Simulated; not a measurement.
C (diamond, Fd-3m), the unnamed program at the PBE level (PAW). The conduction-band minimum lies on the Γ–X line, 72 % of the way from Γ, with 6 equivalent valleys. Second derivatives d²E/dk² of the lowest band at one valley (eV·Å²), along Cartesian directions:…

```csv
direction,d²E/dk²
[100],4.641
[010],26.30
[001],26.30
[110],15.47
[101],15.47
[011],26.28
```

Question: Find the principal effective masses, the density-of-states mass and the conductivity mass.

Answer: Off-diagonal terms follow from H_xy = H[110] − (H_xx + H_yy)/2, and m*/mₑ = 7.620 eV·Å² over each eigenvalue: 0.29, 0.29, 1.6. One valley's DOS mass (m₁m₂m₃)^(1/3) = 0.52, conductivity mass 3/(Σ 1/mᵢ) = 0.40 mₑ.

Question: What effective density of states Nc follows at 300 K for parabolic valleys?

Answer: Nc = 2.509e19 × 6 × (0.52)^(3/2) ≈ 5.6e19 cm⁻³.

Symmetry was held in the PBE relaxation.

Potentials: the earlier of the program's two PAW sets.

Edges and masses are those of Kohn–Sham bands, whose gap is no quasiparticle gap.
